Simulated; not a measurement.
An input for a plane-wave PAW code:

```yaml
crystal:
  lattice:
    - [2.1521923556, 1.2425688359, 6.5086740712]
    - [-2.1521923556, 1.2425688359, 6.5086740712]
    - [0.0, -2.4851376716, 6.5086740712]
  atoms:
    - { symbol: Ra, position: [0.5, 0.5, 0.5] }
    - { symbol: Hg, position: [0.0, 0.0, 0.0] }
    - { symbol: O, position: [0.8989133479, 0.8989133479, 0.8989133479] }
    - { symbol: O, position: [0.1010866521, 0.1010866521, 0.1010866521] }
basis:
  ecutwfc: 600
  ecutrho_ratio: 5
kpoints:
  mp_grid: { grid: [6, 6, 6] }
hamiltonian:
  xc: pbesol
scf:
  occupations: { method: gaussian, width: 0.05 }
output:
  forces: true
  stress: true
  eigenvalues: true
  write_density: true
  write_potential: true
  elf: true
  volumetric_format: npy
relax:
  f_tol: 0.01
  max_steps: 40
  cell: { stress_tol: 0.1, fix: [volume] }
```

Launched as:
```sh
dft run input.yaml --threads 4 --pin off --max-ram 4096MiB --backend cpu --events-out ev --progress --plain --runs-dir out
```

This is a trial structure made by placing the elements on a prototype's sites, so it needn't be the stable form.

**Question.** What will the run give?

**Answer.** Energy lowered by 0.5 meV/atom, pressure -1.6 GPa, gap on the mesh 2.14 eV (PBEsol, scalar-relativistic).

Output, machine lines left out:

```
Pseudopotentials: kind: paw
Pseudopotential: Ra, paw, valence charge 20, recommended cutoff 540 eV (normal), Ra.paw
Pseudopotential: Hg, paw, valence charge 20, recommended cutoff 420 eV (normal), Hg.paw
Pseudopotential: O, paw, valence charge 6, recommended cutoff 420 eV (normal), O.paw
Crystal: 4 atoms, lattice volume = 104.435 Å³
Basis set: ecut = 600 eV, 3487 PW (Γ), FFT grids on a1−a2, a2, −a2+a3, exchange–correlation on 80×128×80 points (8 copies of the dense FFT grid, shifted against one another)
Bands: 32, of which v1, the nominal top of the filled ones, is band 26 counted from 1 (25 counted from 0)
Symmetry: 12 space group operations
Space group: R-3m (ITA 166), of the structure as read, at distance tolerance 4.7e-5 Å
k-points: 32 of 216
Initial density: superposition of atomic densities (chi_scale 0.1, normalization cell, long waves kept (reshape's long-wave potential 0.05 eV rms))
Initial wavefunctions: pseudopotential atomic-orbital guess
Functional: x = pbesol(κ = 0.804, μ = 0.12346), c = pbesol(β = 0.046)
```

SCF trace (energy estimate counted from the last row; the run made several SCF loops, for ionic steps, more bands or searches for a lower state, numbered loop.iteration):
```
iteration   ΔE (eV)  density residual (eV)
      1.1    -4.565                 1.42e1
      1.2    -1.207                 3.35e0
      1.3    -0.337                9.25e-1
      1.4    -0.018                9.74e-2
      1.5     0.006                1.06e-2
      1.6   3.0e-03                1.08e-3
      1.7   2.1e-03                4.72e-5
      1.8   2.1e-03                2.63e-6
      1.9   2.1e-03                9.59e-8
      2.1  -1.7e-05                4.87e-4
      2.2   4.2e-05                8.35e-5
      2.3   7.2e-05                2.36e-5
      2.4   6.8e-05                5.61e-6
        …         …                      …
      5.2   3.7e-05                1.43e-8
      5.3     0.000                2.31e-9
      5.4     0.000               5.35e-10
      5.5     0.000               9.43e-11
```

```
SCF converged after 5 iterations
Free energy (F): -29976.279192 eV
E sigma→0 (E₀):  -29976.279192 eV
Fermi energy:    7.869763 eV
--- Per-component energies (eV) ---
  E_band       = -1110.893070
  E_kinetic    = 1275.449839
  E_local      = -7328.745783  (includes V_loc(G=0)·N_el)
  E_nonlocal   = 660.932575
  E_hartree    = 2930.108257
  E_xc         = -958.363411
  E_vxc        = -643.874285  (∫ρ·V_xc dr)
  E_paw        = -21363.425445  (= ΣΔE_a)
  E_vpaw       = -934.872530  (= ΣTr[D̂ρ^β])
  E_aug_tail   = 0.000613  (compensation charges beyond the density's cutoff)
  E_ewald      = -5192.853280
  E_core_change = 0.617442  (= ΣΔE_core)
  E_smearing   =  0.000000  (= −TS)
--- Forces (eV/Å), atoms counted from 1 ---
  atom   1  Ra     0.00000000     0.00000000     0.00000000
  atom   2  Hg     0.00000000     0.00000000     0.00000000
  atom   3  O      0.00000000     0.00000000    -0.00019582
  atom   4  O      0.00000000     0.00000000     0.00019582
--- Stress (GPa, compression-positive) ---
       -1.574312       0.000000       0.000000
        0.000000      -1.574312       0.000000
        0.000000       0.000000      -1.565704
  P = ⅓ Tr σ = -1.5714 GPa (-15.714 kbar)
--- Band table (eV; the first three rows and the last of 32) ---
  k-point 0: bands = ["-107.3051", "-55.8297", "-55.6221", "-55.6221", "-54.1650", "-54.1505", "-54.1505", "-54.1236", "-54.1236", "-20.3053", "-9.7769", "-9.2433", "-1.9173", "-1.7900", "-1.7900", "0.0479", "0.6069", "0.6069", "1.0521", "1.0521", "2.6783", "4.7281", "5.7866", "5.7866", "5.7952", "5.7952", "8.9407", "13.2246", "13.4781", "13.7528", "13.7528", "14.1122"]
  k-point 1: bands = ["-107.3051", "-55.8297", "-55.6222", "-55.6221", "-54.1649", "-54.1505", "-54.1505", "-54.1236", "-54.1236", "-20.2901", "-9.8184", "-9.2232", "-2.0520", "-1.9721", "-1.8730", "0.2453", "0.6344", "0.6350", "1.0456", "1.0859", "2.9234", "4.6327", "5.4534", "5.4677", "6.0783", "6.2068", "9.3914", "12.4458", "12.7006", "13.8039", "13.8153", "14.7148"]
  k-point 2: bands = ["-107.3051", "-55.8297", "-55.6223", "-55.6222", "-54.1649", "-54.1505", "-54.1505", "-54.1236", "-54.1235", "-20.2594", "-9.9013", "-9.1833", "-2.4088", "-2.1369", "-2.0276", "0.5511", "0.6829", "0.6851", "1.0308", "1.1555", "3.5039", "4.4498", "5.0073", "5.2410", "6.5428", "6.6185", "9.7966", "11.2822", "12.1234", "13.5750", "13.8136", "14.9847"]
  k-point 31: bands = ["-107.3051", "-55.8297", "-55.6221", "-55.6221", "-54.1650", "-54.1505", "-54.1505", "-54.1236", "-54.1236", "-20.3048", "-9.8645", "-9.1449", "-2.0646", "-1.8077", "-1.8077", "0.3605", "0.6808", "0.6808", "1.0557", "1.0557", "2.8489", "4.1119", "4.9600", "4.9600", "6.6625", "6.6625", "10.3231", "10.7327", "13.3469", "13.6271", "13.6271", "14.6109"]
--- Relaxed structure (4 steps of the walk, 4 accepted, 1 SCFs on fresh bases) ---
  F+E_penalty+E_count = -29976.27919221 eV   max|allowed force component| = 1.958e-4 eV/Å   (the final SCF, on the basis selected at the relaxed cell)
  cell:  # Å, volume = 104.4348 Å³
    - [2.15816, 1.24601, 6.47274]
    - [-2.15816, 1.24601, 6.47274]
    - [0.00000, -2.49203, 6.47274]
  atoms:
    - { symbol: Ra, position: [0.50000, 0.50000, 0.50000] }
    - { symbol: Hg, position: [0.00000, 0.00000, 0.00000] }
    - { symbol: O, position: [0.89883, 0.89883, 0.89883] }
    - { symbol: O, position: [0.10117, 0.10117, 0.10117] }
```

Cost: 32 s on 4 threads of Arm Neoverse N1, on a shared host, peak memory 0.75 GiB.

Absolute energies hang on the potentials; compare differences alone.

Semilocal functionals underestimate band gaps, commonly by a third or more. These numbers lack spin–orbit coupling.
